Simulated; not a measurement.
A run. Input:

Input:
```yaml
crystal:
  lattice:
    - [6.2884494236, 0.0, 0.0]
    - [0.0, 6.2884494236, 0.0]
    - [0.0, 0.0, 6.2884494236]
  atoms:
    - { symbol: Cd, position: [0.25, 0.0, 0.5] }
    - { symbol: Cd, position: [0.5, 0.25, 0.0] }
    - { symbol: Cd, position: [0.5, 0.75, 0.0] }
    - { symbol: Cd, position: [0.75, 0.0, 0.5] }
    - { symbol: Cd, position: [0.0, 0.5, 0.75] }
    - { symbol: Cd, position: [0.0, 0.5, 0.25] }
    - { symbol: O, position: [0.25, 0.5, 0.0] }
    - { symbol: O, position: [0.0, 0.25, 0.5] }
    - { symbol: O, position: [0.0, 0.75, 0.5] }
    - { symbol: O, position: [0.75, 0.5, 0.0] }
    - { symbol: O, position: [0.5, 0.0, 0.75] }
    - { symbol: O, position: [0.5, 0.0, 0.25] }
kpoints:
  mp_grid: { grid: [5, 5, 5] }
basis: { xc_grid: 2 }
hamiltonian:
  xc: pbe
  pseudopotentials: { paw: { folder: ./paw }, kind: paw }
scf:
  occupations: { method: gaussian, width: 0.01 }
relax:
  f_tol: 0.01
  max_steps: 60
  cell: { stress_tol: 0.008 }
output: { eigenvalues: true }
```

Output (shortened):

```
Pseudopotential: Cd, paw, valence charge 20
Pseudopotential: O, paw, valence charge 6
Functional definition: PBE
Crystal: 12 atoms, lattice volume = 248.674 Å³
Basis set: ecut = 420 eV, 4945 PW (Γ), exchange–correlation on 90×90×90 points (8 copies of the dense FFT grid, shifted against one another)
Bands: 94, of which v1, the nominal top of the filled ones, is band 78 counted from 1 (77 counted from 0)
Symmetry: 48 space group operations
Space group: Pm-3n (ITA 223), of the structure as read, at distance tolerance 6.3e-5 Å
k-points: 10 of 125
SCF iter   1: F=—  HF=-52931.241085 eV  |F-HF|=—  |Δ(HF+E_count)|=         —  Δρ=7.08e-2  dr2=9.65e0  ethr=3.10e-3  ⟨swp⟩=6.0  Hψ=3249  notcnv=0  defer=8
preconditioner: auto → Resta (q_TF=auto, 2.524 Å⁻¹)
SCF iter   2: F=—  HF=-52928.622754 eV  |F-HF|=—  |Δ(HF+E_count)|=    2.62e0  Δρ=2.38e-2  dr2=1.59e0  ethr=3.10e-3  ⟨swp⟩=3.5  Hψ=2081  notcnv=0  defer=92
SCF iter   3: F=—  HF=-52928.444932 eV  |F-HF|=—  |Δ(HF+E_count)|=   1.78e-1  Δρ=1.29e-2  dr2=3.68e-1  ethr=1.02e-3  ⟨swp⟩=2.1  Hψ=1228  notcnv=0  defer=96
SCF iter   4: F=—  HF=-52928.413402 eV  |F-HF|=—  |Δ(HF+E_count)|=   3.15e-2  Δρ=3.66e-3  dr2=8.34e-2  ethr=2.36e-4  ⟨swp⟩=2.4  Hψ=1119  notcnv=0  defer=96
SCF iter   5: F=—  HF=-52928.412793 eV  |F-HF|=—  |Δ(HF+E_count)|=   6.09e-4  Δρ=1.68e-3  dr2=1.04e-2  ethr=5.35e-5  ⟨swp⟩=2.9  Hψ=1650  notcnv=0  defer=96
SCF iter   6: F=—  HF=-52928.424388 eV  |F-HF|=—  |Δ(HF+E_count)|=   1.16e-2  Δρ=4.67e-4  dr2=8.61e-4  ethr=6.70e-6  ⟨swp⟩=3.4  Hψ=1414  notcnv=0  defer=96
SCF iter   7: F=—  HF=-52928.426976 eV  |F-HF|=—  |Δ(HF+E_count)|=   2.59e-3  Δρ=1.82e-4  dr2=9.42e-5  ethr=5.52e-7  ⟨swp⟩=3.0  Hψ=1443  notcnv=0  defer=96
SCF iter   8: F=—  HF=-52928.427111 eV  |F-HF|=—  |Δ(HF+E_count)|=   1.35e-4  Δρ=2.77e-5  dr2=2.66e-6  ethr=6.04e-8  ⟨swp⟩=2.1  Hψ=1460  notcnv=0  defer=96
SCF iter  10: F=-52928.427132 eV  HF=-52928.427132 eV  |F-HF|=8.90e-9  |Δ(HF+E_count)|=   8.65e-7  Δρ=1.15e-6  dr2=3.83e-9  ethr=6.41e-11  ⟨swp⟩=10.1  Hψ=4134  notcnv=0
SCF 1 converged in 10 iterations: F = -52928.427132 eV  dr2 = 3.83e-9
relax step   1: F+E_penalty+E_count = -52928.42713197 eV  Δ(F+E_penalty+E_count) = +0.000e0 eV  max|allowed force component| = 1.890e-17 eV/Å  Δτ_max = 0.0000 Å  P = +0.004 GPa  Ω = 248.674 Å³  (10 SCF iters, dr2 threshold 1.00e-7 eV, accepted)
Crystal: 12 atoms, lattice volume = 248.674 Å³
iter 1 solved again at ethr=7.34e-8 eV; its pass at ethr=3.10e-3 eV (dr2=1.15e-4 eV) is discarded
SCF iter   1: F=—  HF=-52928.427240 eV  |F-HF|=—  |Δ(HF+E_count)|=         —  Δρ=1.42e-6  dr2=4.59e-9  ethr=7.34e-8  ⟨swp⟩=3.3  Hψ=5925  notcnv=0
preconditioner: auto → Resta (q_TF=auto, 2.524 Å⁻¹)
SCF iter   2: F=—  HF=-52928.427132 eV  |F-HF|=—  |Δ(HF+E_count)|=   1.08e-4  Δρ=8.97e-7  dr2=2.17e-9  ethr=2.94e-12  ⟨swp⟩=3.0  Hψ=2044  notcnv=0
SCF iter   3: F=—  HF=-52928.427132 eV  |F-HF|=—  |Δ(HF+E_count)|=   3.10e-9  Δρ=5.40e-7  dr2=9.18e-10  ethr=1.39e-12  ⟨swp⟩=2.0  Hψ=1137  notcnv=0
SCF iter   4: F=—  HF=-52928.427132 eV  |F-HF|=—  |Δ(HF+E_count)|=   2.07e-9  Δρ=2.41e-7  dr2=5.51e-11  ethr=1.00e-12  ⟨swp⟩=2.0  Hψ=1419  notcnv=0
SCF iter   5: F=—  HF=-52928.427132 eV  |F-HF|=—  |Δ(HF+E_count)|=  8.73e-11  Δρ=1.30e-7  dr2=1.61e-11  ethr=1.00e-12  ⟨swp⟩=1.0  Hψ=940  notcnv=0
SCF iter   6: F=-52928.427132 eV  HF=-52928.427132 eV  |F-HF|=7.28e-12  |Δ(HF+E_count)|=  2.18e-11  Δρ=3.73e-8  dr2=1.74e-12  ethr=1.00e-12  ⟨swp⟩=4.0  Hψ=3400  notcnv=0
SCF 2 converged in 6 iterations: F = -52928.427132 eV  dr2 = 1.74e-12
relax step   2: F+E_penalty+E_count = -52928.42713197 eV  Δ(F+E_penalty+E_count) = -1.615e-9 eV  max|allowed force component| = 1.468e-17 eV/Å  Δτ_max = 0.0000 Å  P = +0.004 GPa  Ω = 248.674 Å³  stress off target by 4.40e-3 GPa  SCF on the basis re-selected …
basis re-selected at this cell: Δ(F+E_penalty+E_count) = -1.615e-9 eV, ΔP = +0.000 GPa vs the last step
the relaxation is at rest under the 48 symmetry operations that the run kept from its start: a minimum is not shown …
SCF converged after 6 iterations
Stability not checked: this state was not tested for a lower state beside it, because too few of the mixer's solves of this state at the end of the SCF gave a …
Free energy (F): -52928.427132 eV
Harris-Foulkes:  -52928.427132 eV  (|F-HF|=7.28e-12)
Internal energy: -52928.427132 eV  (E = F + TS)
E sigma→0 (E₀):  -52928.427132 eV
Fermi energy:    5.943012 eV
--- Per-component energies (eV) ---
  E_band       = -3133.180010
  E_kinetic    = 3641.836428
  E_local      = -27165.879322  (includes V_loc(G=0)·N_el)
  E_nonlocal   = 1045.514514
  E_hartree    = 12335.557839
  E_xc         = -1363.308418
  E_vxc        = -1716.728522  (∫ρ·V_xc dr)
  E_paw        = -25575.322746  (= ΣΔE_a)
  E_vpaw       = -3609.044877  (= ΣTr[D̂ρ^β])
  E_aug_tail   = 0.006233  (compensation charges beyond the density's cutoff)
  E_ewald      = -15846.831659
  E_smearing   =  0.000000  (= −TS)
  E_closure    =  0.000000  (closes the sum)
  Σ components = -52928.427132   (vs F -52928.427132, Δ=0.00e0)
  [band-id]    e_kinetic+e_local+e_nonlocal+2·e_hartree+e_vxc+e_vpaw+e_augmentation_tail = -3133.179869   (vs E_band -3133.180010, Δ=1.41e-4)
--- Forces (eV/Å), atoms counted from 1 ---
  atom   1  Cd     0.00000000     0.00000000     0.00000000
  atom   2  Cd     0.00000000     0.00000000     0.00000000
  atom   3  Cd     0.00000000     0.00000000     0.00000000
  atom   4  Cd     0.00000000     0.00000000     0.00000000
  atom   5  Cd     0.00000000     0.00000000     0.00000000
  atom   6  Cd     0.00000000     0.00000000     0.00000000
  atom   7  O      0.00000000     0.00000000     0.00000000
  atom   8  O      0.00000000     0.00000000     0.00000000
  atom   9  O      0.00000000     0.00000000     0.00000000
  atom  10  O      0.00000000     0.00000000     0.00000000
  atom  11  O      0.00000000     0.00000000     0.00000000
  atom  12  O      0.00000000     0.00000000     0.00000000
  max |Σ_I F_I| component: 9.58e-18 eV/Å
--- Stress (GPa, compression-positive) ---
        0.004397       0.000000       0.000000
        0.000000       0.004397       0.000000
        0.000000       0.000000       0.004397
  P = ⅓ Tr σ = 0.0044 GPa (0.044 kbar)
--- Band table (eV; the first three rows and the last of 10) ---
  k-point 0: bands = ["-94.3431", "-94.3431", "-94.3431", "-94.3422", "-94.3422", "-94.3422", "-55.4500", "-55.4500", "-55.4500", "-55.4485", "-55.4485", "-55.4485", "-55.4478", "-55.4478", "-55.4478", "-55.4475", "-55.4475", "-55.4475", "-55.4000", …
  k-point 1: bands = ["-94.3431", "-94.3431", "-94.3430", "-94.3423", "-94.3422", "-94.3422", "-55.4499", "-55.4499", "-55.4498", "-55.4486", "-55.4485", "-55.4485", "-55.4478", "-55.4478", "-55.4477", "-55.4475", "-55.4475", "-55.4475", "-55.4000", …
  k-point 2: bands = ["-94.3431", "-94.3431", "-94.3428", "-94.3425", "-94.3422", "-94.3422", "-55.4498", "-55.4498", "-55.4495", "-55.4490", "-55.4484", "-55.4484", "-55.4480", "-55.4480", "-55.4477", "-55.4476", "-55.4476", "-55.4476", "-55.3999", …
  k-point 9: bands = ["-94.3428", "-94.3428", "-94.3428", "-94.3425", "-94.3425", "-94.3425", "-55.4491", "-55.4490", "-55.4489", "-55.4489", "-55.4485", "-55.4484", "-55.4484", "-55.4483", "-55.4479", "-55.4479", "-55.4479", "-55.4479", "-55.3933", …
--- Relaxed structure (1 steps of the walk, 1 accepted, 1 SCFs on fresh bases) ---
  F+E_penalty+E_count = -52928.42713197 eV   max|allowed force component| = 1.468e-17 eV/Å   (the final SCF, on the basis selected at the relaxed cell)
  cell:  # Å, volume = 248.6742 Å³
    - [6.2884494236, 0.0, 0.0]
    - [0.0, 6.2884494236, 0.0]
    - [0.0, 0.0, 6.2884494236]
  atoms:
    - { symbol: Cd, position: [0.24999999999999997, 0.0, 0.49999999999999994] }
    - { symbol: Cd, position: [0.49999999999999994, 0.24999999999999997, 0.0] }
    - { symbol: Cd, position: [0.49999999999999994, 0.75, 0.0] }
    - { symbol: Cd, position: [0.75, 0.0, 0.49999999999999994] }
    - { symbol: Cd, position: [0.0, 0.49999999999999994, 0.75] }
    - { symbol: Cd, position: [0.0, 0.49999999999999994, 0.24999999999999997] }
    - { symbol: O, position: [0.24999999999999997, 0.49999999999999994, 0.0] }
    - { symbol: O, position: [0.0, 0.24999999999999997, 0.49999999999999994] }
    - { symbol: O, position: [0.0, 0.75, 0.49999999999999994] }
    - { symbol: O, position: [0.75, 0.49999999999999994, 0.0] }
    - { symbol: O, position: [0.49999999999999994, 0.0, 0.75] }
    - { symbol: O, position: [0.49999999999999994, 0.0, 0.24999999999999997] }
```

Cost: roughly 27 core-seconds on shared cores.

The start of the workflow was typed in or built on a structure type; neither database checked (COD, Materials Project) lists it. It is not the phase usual at ambient conditions (space group No. 225). The PBE relaxation kept the symmetry of its start; its stability against distortions is not shown here. Spin–orbit coupling is left out wherever it is not named.

Potentials: the earlier of the program's two PAW sets.

The program is a plane-wave DFT code.
